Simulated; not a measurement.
MoN, in the lowest of the structures calculated here: P6₃mc (No. 186), hP16; a = b = 5.685 Å, c = 5.617 Å, α = β = 90.00°, γ = 120.00°; Mo 6c (0.510, 0.021, 0.492); Mo 2a (0.000, 0.000, 0.486); N 6c (0.167, 0.333, 0.247); N 2b (0.667, 0.333, 0.222). All values below come from PBEsol (plane waves to 420 eV, PAW, scalar-relativistic). Element references, the lowest calculated here: Mo (Im-3m), N (Pa-3); gases are represented by their molecular solids.

Total energies (eV/atom, σ → 0; comparable only within this code, potentials and settings):

| phase | E (eV/atom) |
|---|---|
| MoN (P6₃mc) | -2638.574 |
| Mo (Im-3m) | -4897.468 |
| N (Pa-3) | -378.482 |

Problem. What is the formation energy of this P6₃mc form of MoN from the elements?

Solution. E_f = -2638.574 − [1 × (-4897.468) + 1 × (-378.482)] / 2 = -0.60 eV/atom (-1.2 eV per formula unit).

Static energies, no anion corrections, no zero-point energy. Values are rounded to 0.01 eV/atom. The compounds carry no spin polarisation.
